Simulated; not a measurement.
Name crystals whose computed values (the unnamed program at the PBE level (PAW)) fall in these windows: electron conductivity mass (mₑ) 0.31 to 0.44; B₀ by P(V) fit (GPa) 100 to 140; gap (eV) 3.3 to 4.4.



```tsv
crystal	electron conductivity mass (mₑ)	B₀ by P(V) fit (GPa)	gap (eV)
LiGaO2, R-3m (Ga on 3a, Li on 3b, O on 6c)	0.39	120	3.77
```
Others may fit too.

Standing as an ambient phase not checked: LiGaO2, R-3m (Ga on 3a, Li on 3b, O on 6c). The cell was relaxed under the symmetry of its start. Spin–orbit coupling is left out wherever it is not named.

Potentials: the later of the program's two PAW sets.
